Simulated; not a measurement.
MoSe₂ in space group P6_3/mmc (No. 194; Mo on 2c, Se on 4f) at seven volumes, PBE+D3(BJ) (plane waves, PAW), shape and atoms relaxed at each. One row is withheld.

```csv
V (Å³/atom),P (GPa),gap on the k-mesh (eV)
17.960,6.87,0.44
18.552,3.94,0.55
19.144,1.67,0.66
19.737,0.00,0.77
20.329,?,?
20.921,-1.92,0.99
21.513,-2.32,1.10
```

Question: Fit the shown pressures and predict the withheld one.

Answer: P = (3/2)B₀(x^(7/2) − x^(5/2))[1 + (3/4)(B′ − 4)(x − 1)] with x = (V₀/V)^(2/3). Least squares on the six rows gives V₀ = 19.750 Å³/atom, B₀ = 45.2 GPa, B′ = 10.69. At V = 20.329, x = 0.9809 and P = -1.11 GPa. The run itself gave -1.17 GPa.

Question: Do the same for the gap.

Answer: A parabola in y = ln(V/V₀) gives E_g = 0.77 + (3.7)y + (2)y² eV; at y = 0.0289 that is 0.88 eV. The run gave 0.87 eV.

Symmetry was held in the PBE+D3(BJ) relaxation; phonons on a q-mesh show no instability. No spin polarisation was allowed. Spin–orbit coupling is left out wherever it is not named.

Potentials: the later of the program's two PAW sets.
